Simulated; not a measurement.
An input (plane waves, PAW) for ThH2 (fluorite structure) that has something wrong with it:

```yaml
crystal:
  lattice:
    - [0.0, 2.713176334, 2.713176334]
    - [2.713176334, 0.0, 2.713176334]
    - [2.713176334, 2.713176334, 0.0]
  atoms:
    - { symbol: Th, position: [0.0, 0.0, 0.0] }
    - { symbol: H, position: [0.25, 0.25, 0.25] }
    - { symbol: H, position: [0.75, 0.75, 0.75] }
basis:
  ecutwfc: 420
  ecutrho_ratio: 4
kpoints:
  mp_grid: { grid: [10, 10, 10] }
hamiltonian:
  xc: lda
  hubbard: { sites: [{ species: H, l: g, u_eff: 4.0 }] }
scf:
  occupations: { method: gaussian, width: 0.05 }
  max_iter: 60
output:
  forces: true
  stress: true
```

Launched as:
```sh
dft run input.yaml --threads 4 --pin off --max-ram 4096MiB --backend cpu --events-out ev --progress --plain --runs-dir out
```

Task: What is wrong with it?

Result: A U on a shell that isn't there. Against the sound input: hamiltonian.hubbard: {"sites": [{"species": "H", "l": "g", "u_eff": 4.0}]} (the cap on iterations is only a precaution).

What the program printed:

```
Error: YAML parse error: error: line 17 column 12: hamiltonian.hubbard: unknown variant `g`, expected one of `s`, `p`, `d`, `f`
  --> <input>:17:12
   |
```

The input was refused before any iteration. It ran for 0.03 s on 4 threads of Arm Neoverse N1, with other jobs on the host, peak memory 0.021 GiB. The run before the change (LDA, 420 eV, 10×10×10 mesh) gave:

```tsv
run	P (GPa)	gap on the mesh (eV)	cell moment (μB)	largest force component (eV/Å)
sound	-1.2	metal	–	0.000
```

This is a trial structure; measured cells of the compound in the Crystallography Open Database are in space group I4/mmm.
